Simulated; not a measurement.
A 12-atom cell of YVO4 started from a crystallographic database at its r2SCAN geometry, run in a plane-wave code at 3 levels of theory. No spin polarisation and no zero-point or thermal motion.

The LDA input:
```yaml
crystal:
  lattice:
    - [-3.5642451123, 3.5642451123, 3.1420675365]
    - [3.5642451123, -3.5642451123, 3.1420675365]
    - [3.5642451123, 3.5642451123, -3.1420675365]
  atoms:
    - { symbol: "Y", position: [0.0, 0.0, 0.0] }
    - { symbol: "Y", position: [0.75, 0.25, 0.5] }
    - { symbol: V, position: [0.5, 0.5, 0.0] }
    - { symbol: V, position: [0.25, 0.75, 0.5] }
    - { symbol: O, position: [0.5104062129, 0.3263644557, 0.1840417572] }
    - { symbol: O, position: [0.0763644557, 0.3923226985, 0.3159582428] }
    - { symbol: O, position: [0.1423226985, 0.3263644557, 0.8159582428] }
    - { symbol: O, position: [0.0763644557, 0.7604062129, 0.6840417572] }
    - { symbol: O, position: [0.2395937871, 0.9236355443, 0.3159582428] }
    - { symbol: O, position: [0.6736355443, 0.4895937871, 0.8159582428] }
    - { symbol: O, position: [0.6076773015, 0.9236355443, 0.6840417572] }
    - { symbol: O, position: [0.6736355443, 0.8576773015, 0.1840417572] }
kpoints:
  mp_grid: { grid: [6, 6, 6] }
  band_path:
    path:
      - [0.0, 0.0, 0.0]
      - [0.0, 0.0, 0.5]
      - [-0.5, 0.5, 0.5]
      - [0.4442834982, 0.4442834982, -0.4442834982]
      - [-0.4442834982, 0.5557165018, 0.4442834982]
      - [0.25, 0.25, 0.25]
      - [0.0, 0.5, 0.0]
      - [0.0625, 0.0625, -0.0625]
    npoints: 1
hamiltonian:
  xc: lda
scf:
  occupations: { method: fixed }
  n_extra_bands: 7
output:
  forces: true
  stress: true
  eigenvalues: true
  write_density: true
  write_potential: true
  elf: true
  volumetric_format: npy
```

Main results, then, where recorded, the levels near the gap in eV from the Fermi energy (columns number the bands from 0), one row a point of the path (Γ, X, M, Z, Z₀, P, N, Γ–Z (0.14)):
```
Crystal: 12 atoms, lattice volume = 159.665 Å³
Symmetry: 16 space group operations
Space group: I41/amd (ITA 141)
```
```
Basis set: ecut = 420 eV, 3111 PW (Γ)
k-points: 30 of 216
SCF 1 converged in 8 iterations: F = -17670.894195 eV  dr2 = 7.39e-9
Free energy (F): -17670.894195 eV
Fermi energy:    5.903599 eV
--- Forces (eV/Å), atoms counted from 1 ---
  atom   1  Y       0.00000      0.00000      0.00000
  atom   2  Y       0.00000      0.00000      0.00000
  atom   3  V       0.00000      0.00000      0.00000
  atom   4  V       0.00000      0.00000      0.00000
  atom   5  O       0.00000    -0.06627    -0.01393
  atom   6  O       0.06627      0.00000    -0.01393
  atom   7  O       0.00000      0.06627    -0.01393
  atom   8  O     -0.06627      0.00000    -0.01393
  atom   9  O       0.00000      0.06627      0.01393
  atom  10  O       0.06627      0.00000      0.01393
  atom  11  O       0.00000    -0.06627      0.01393
  atom  12  O     -0.06627      0.00000      0.01393
--- Stress (GPa, compression-positive) ---
       -5.437551       0.000000       0.000000
        0.000000      -5.437551       0.000000
        0.000000       0.000000      -7.178109
  P = ⅓ Tr σ = -6.0177 GPa (-60.177 kbar)
```
```tsv
band_43	band_44	band_45	band_46	band_47	band_48	band_49	band_50
-0.418	-0.418	-0.404	-0.404	0.000	2.868	3.599	3.834
-0.885	-0.783	-0.783	-0.367	-0.367	3.580	3.580	3.765
-0.909	-0.826	-0.826	-0.578	-0.578	3.643	3.643	3.949
-0.868	-0.868	-0.861	-0.497	-0.497	3.641	3.675	3.870
-0.868	-0.868	-0.861	-0.497	-0.497	3.641	3.675	3.870
-1.057	-0.882	-0.882	-0.322	-0.322	3.761	3.761	3.808
-1.070	-0.880	-0.776	-0.158	-0.157	3.651	3.754	3.754
-0.547	-0.496	-0.294	-0.294	0.001	2.936	3.612	3.841
```

With LDA the valence top lies at Γ–Z (0.14 of the way from Γ) and the conduction bottom at Γ, 2.868 eV higher; the smallest vertical gap, at Γ, is 2.868 eV. Least and direct gap differ so little that the kind isn't settled.

**Question.** Another run on the same cell gave
```
Basis set: ecut = 500 eV, 4055 PW (Γ)
k-points: 30 of 216
SCF 1 converged in 9 iterations: F = -18121.014500 eV  dr2 = 1.11e-8
Free energy (F): -18121.014500 eV
Fermi energy:    5.881799 eV
--- Forces (eV/Å), atoms counted from 1 ---
  atom   1  Y       0.00000      0.00000      0.00000
  atom   2  Y       0.00000      0.00000      0.00000
  atom   3  V       0.00000      0.00000      0.00000
  atom   4  V       0.00000      0.00000      0.00000
  atom   5  O       0.00000      0.00151      0.00169
  atom   6  O     -0.00151      0.00000      0.00169
  atom   7  O       0.00000    -0.00151      0.00169
  atom   8  O       0.00151      0.00000      0.00169
  atom   9  O       0.00000    -0.00151    -0.00169
  atom  10  O     -0.00151      0.00000    -0.00169
  atom  11  O       0.00000      0.00151    -0.00169
  atom  12  O       0.00151      0.00000    -0.00169
--- Stress (GPa, compression-positive) ---
        0.009426       0.000000       0.000000
        0.000000       0.009426       0.000000
        0.000000       0.000000       0.015615
  P = ⅓ Tr σ = 0.0115 GPa (0.115 kbar)
```
```tsv
band_43	band_44	band_45	band_46	band_47	band_48	band_49	band_50
-0.405	-0.405	-0.388	-0.388	0.000	3.341	4.065	4.275
-0.858	-0.771	-0.771	-0.364	-0.364	4.037	4.037	4.183
-0.896	-0.811	-0.811	-0.564	-0.564	4.094	4.094	4.340
-0.856	-0.856	-0.829	-0.483	-0.483	4.094	4.121	4.269
-0.856	-0.856	-0.829	-0.483	-0.483	4.094	4.121	4.269
-1.016	-0.855	-0.855	-0.317	-0.317	4.203	4.203	4.204
-1.058	-0.844	-0.755	-0.156	-0.146	4.065	4.194	4.199
-0.534	-0.498	-0.280	-0.280	0.000	3.402	4.076	4.274
```
Which level of theory and mesh gave it?

**Answer.** It is r2SCAN, on 6×6×6; the blocks that differ from the first input, but for the band path:
```yaml
hamiltonian:
  xc: r2scan
```
Least and direct gap differ so little that the kind isn't settled. The mean stress is close to zero (0.01 GPa).

PBE0. Against the first input these blocks differ (the band path and keys that only write files left aside):
```yaml
kpoints:
  mp_grid: { grid: [4, 4, 4] }
hamiltonian:
  xc: pbe0
```

```
Basis set: ecut = 420 eV, 3111 PW (Γ)
k-points: 13 of 64
SCF 1 stopped early in 3 iterations: F = -18078.450553 eV  dr2 = 5.54e-4
SCF 2 stopped early in 8 iterations: F = -18079.907655 eV  dr2 = 2.05e-5
hybrid outer 1: dexx = +9.307e-2 eV, tail = 2.96e-4 eV
SCF 3 converged in 9 iterations: F = -18079.907437 eV  dr2 = 1.16e-9
hybrid outer 2: dexx = +1.612e-5 eV, tail = 1.52e-7 eV, Δε = 3.13e-3 eV, ΔF = 3.26e-2 eV/Å
SCF 4 converged in 3 iterations: F = -18079.907438 eV  dr2 = 1.90e-9
hybrid outer 3: dexx = +1.412e-8 eV, tail = 4.79e-9 eV, Δε = 2.94e-4 eV, ΔF = 2.27e-4 eV/Å
Free energy (F): -18079.907438 eV
Fermi energy:    4.798153 eV
--- Forces (eV/Å), atoms counted from 1 ---
  atom   1  Y       0.00000      0.00000      0.00000
  atom   2  Y       0.00000      0.00000      0.00000
  atom   3  V       0.00000      0.00000      0.00000
  atom   4  V       0.00000      0.00000      0.00000
  atom   5  O       0.00000    -0.41697      0.31178
  atom   6  O       0.41697      0.00000      0.31178
  atom   7  O       0.00000      0.41697      0.31178
  atom   8  O     -0.41697      0.00000      0.31178
  atom   9  O       0.00000      0.41697    -0.31178
  atom  10  O       0.41697      0.00000    -0.31178
  atom  11  O       0.00000    -0.41697    -0.31178
  atom  12  O     -0.41697      0.00000    -0.31178
--- Stress (GPa, compression-positive) ---
       -1.860207       0.000000       0.000000
        0.000000      -1.860207       0.000000
        0.000000       0.000000      -2.785759
  P = ⅓ Tr σ = -2.1687 GPa (-21.687 kbar)
```
```tsv
band_43	band_44	band_45	band_46	band_47	band_48	band_49	band_50
-0.443	-0.443	-0.406	-0.406	0.000	5.257	6.102	6.323
-0.905	-0.824	-0.824	-0.389	-0.389	6.041	6.041	6.205
-0.981	-0.857	-0.857	-0.603	-0.603	6.128	6.128	6.388
-0.932	-0.932	-0.869	-0.512	-0.512	6.126	6.159	6.300
-0.932	-0.932	-0.869	-0.512	-0.512	6.126	6.159	6.300
-1.066	-0.938	-0.938	-0.339	-0.339	6.223	6.223	6.236
-1.161	-0.893	-0.800	-0.164	-0.151	6.080	6.211	6.215
-0.583	-0.522	-0.294	-0.294	0.001	5.324	6.109	6.301
```

Least and direct gap differ so little that the kind isn't settled. The mean pressure at these positions is -2.2 GPa, compression counted positive. The stress of a hybrid is loosely converged here.

Small level splittings and stresses of the hybrids carry the error of their coarser meshes.

Totals of different functionals can't be compared.

The meshes of the hybrids are coarse, so their gaps aren't converged to the digits shown.

Wall time of the runs with 12 atoms in the input: LDA single point, 6.5 s; PBE band structure, 9.6 s; r2SCAN single point, 15 s; PBE relaxation, 42 s; r2SCAN relaxation, 50 s; PBE0 single point, 3.2 min. They ran on 4 threads of Arm Neoverse V1. Launch command: `dft run input.yaml --threads 4 --pin off --max-ram 7372MiB --backend cpu --events-out ev --progress --plain --runs-dir out`. This isn't a like-for-like benchmark. The hosts were shared with other jobs. The program was a development build.
